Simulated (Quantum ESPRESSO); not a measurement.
```xyz
8
Lattice="5.7811 0.0000 0.0000 0.0000 5.7811 0.0000 0.0000 0.0000 5.7811" Properties=species:S:1:pos:R:3 pbc="T T T"
Zn     0.0000     2.8906     2.8906
Zn     2.8906     0.0000     2.8906
Zn     2.8906     2.8906     0.0000
Cd     0.0000     0.0000     0.0000
Se     4.2694     4.2694     1.5118
Se     4.2694     1.5118     4.2694
Se     1.5118     1.5118     1.5118
Se     1.5118     4.2694     4.2694
```
The cell comes from the Materials Project (a computed structure). It is Zn3CdSe4 in P-43m; whether this form has been observed was not checked. Stability against distortions was not tested.

A lattice sum over point charges, one formal value an element (Zn +2, Cd +2, Se -2), with no Sternheimer factor, costs far less than a self-consistent run. Taken along the main axis of each site's self-consistent tensor, it gives:

```
site                   V along that axis, point charges (a.u.)
---------------------  ---------------------------------------
Zn (atoms 1, 2, 3)                                      -0.012
Se (atoms 5, 6, 7, 8)                                   -0.011
```

How do the values of the PAW reconstruction of the field gradient on a scalar-relativistic PBE ground state (a modified build of Quantum ESPRESSO, JTH datasets) compare?


| site | Vzz, PAW (a.u.) | PAW over point charges |
|---|---|---|
| Zn | -0.128 | 11 |
| Se | -0.344 | 32 |
  Cores are frozen. Against all-electron runs on small test molecules, this scheme's |Vzz| missed by +4 % on Zn. Se had no test against all-electron runs.
